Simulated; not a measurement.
A structure of SnSe relaxed with PBEsol (plane waves to 420 eV, PAW, scalar-relativistic); single points at other levels follow on the same geometry (PAW; HSE06 at 420 eV on a 6×6×6 k-mesh; no spin-orbit coupling). Space group Fm-3m (No. 225).

SnSe has the cubic space group Fm-3m (No. 225), the rock salt structure, Pearson symbol cF8. Conventional cell: a = b = c = 5.9497 Å, α = β = γ = 90.00°. Sn on 4a is coordinated by 6 Se at 2.975 Å (octahedral). Se on 4b is surrounded by 6 Sn at 2.975 Å (octahedral). (Neighbours: up to the widest gap in distance over summed covalent radii, below 1.35, at either atom; cation-cation and far metal-metal contacts left out.)
(The calculation used a cell of 2 atoms; values per cell refer to that cell.)

```json
[
 {"level": "PBEsol", "gap (eV)": "0.17", "kind": "direct", "conduction minimum": "11 % of the way from L to W"},
 {"level": "HSE06", "gap (eV)": "[?]", "kind": "–", "conduction minimum": "[?]"}
]
```

Q: Some entries are withheld; supply them.

A: 
- HSE06, gap (eV): 0.06
- HSE06, conduction minimum: k = (0.5, 0.4722, 0.5278)

HSE06 gaps come from a coarse mesh plus a few chosen points, so they may be too large. No spin polarisation in the result.

The run could not lose the symmetry of its start.

The first start was generated by placing the elements on the sites of a structure type. A measured structure of SnSe has the same space group, Fm-3m (No. 225); the sites were not compared with it. Another known form has space group No. 62.
